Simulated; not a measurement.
C:
```
C
1.0
    1.25154     0.72258     6.21250
   -1.25154     0.72258     6.21250
    0.00000    -1.44515     6.21250
C
6
Direct
  0.73567   0.73567   0.73567
  0.81935   0.81935   0.81935
  0.18065   0.18065   0.18065
  0.26433   0.26433   0.26433
  0.95879   0.95879   0.95879
  0.04121   0.04121   0.04121
```

Relaxed with PBEsol. Special points in fractions of this cell's reciprocal vectors: Γ (0.000, 0.000, 0.000); T (0.500, 0.500, 0.500); H2 (0.824, 0.176, 0.500); H0 (0.500, -0.176, 0.176); L (0.500, 0.000, 0.000); S0 (0.338, -0.338, 0.000); S2 (0.662, 0.000, 0.338); F (0.500, 0.000, 0.500).

**Question.** List the band energies nearest the valence-band maximum at these points for plane-wave PAW PBEsol.

**Answer.** In eV from the valence-band maximum; about four levels below and three above (degenerate sets whole), none deeper than 8.9 eV; points with the same levels are listed once.

| k | below | above |
|---|---|---|
| Γ | -2.46 -2.46 -0.33 0.00 0.00 | 5.15 5.15 5.40 |
| T | -1.12 -1.12 -1.00 -1.00 | 6.19 6.19 6.62 6.62 |
| H2 | -7.94 -6.86 -5.32 -4.57 | 4.67 7.36 9.02 |
| L | -5.90 -5.82 -4.43 -3.07 | 5.07 5.11 5.61 |
| S0 | -8.06 -6.57 -5.55 -4.56 | 4.64 7.50 8.21 |
| F | -6.03 -4.23 -4.19 -4.01 | 4.43 6.12 6.89 |

Space group R-3m. The start of the workflow was typed in or built on a structure type; the Crystallography Open Database files this formula in space group No. 166, but the cells were not matched. It is not the phase usual at ambient conditions (space group No. 194, 227). The cell was relaxed with PBEsol under the symmetry of its start; of distortions, only those at the zone centre were tested.

Potentials: the earlier of the program's two PAW sets. The files were generated under PBE; for other functionals the program regenerates the frozen cores, and for LDA and PBEsol the local potential too.
